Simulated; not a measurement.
Monolayer Sc₂NS₂ (M2XT2 MXene (fcc sites)-type, P-3m1 in the vacuum cell, 5 atoms) under equal strain ε along x and y, atoms relaxed, the unnamed program at the PBE level (PAW). Strained cells keep size and symmetry, so buckling is not allowed; words on stability below refer to the unstrained layer.

```
ε (%)  tension xx (N/m)
-----  ----------------
-4                -8.52
-2                    ?
0                 -0.01
2                  2.49
4                  3.31
```

**Question.** Fit the shown tensions and predict the withheld one.

**Answer.** A parabola gives σ = 0.07 + 148.6ε + (-1665)ε² N/m, whose slope estimates C11 + C12. At ε = -0.02 that is -3.57 N/m. The run itself gave -3.83 N/m.

The layer was typed in or built on a layer type; whether it exists free-standing was not checked. The PBE relaxation kept the symmetry of its start; whether a distortion lowers the energy is not shown. The workflow began spin-polarised and lost its moments.

Potentials: the later of the program's two PAW sets.
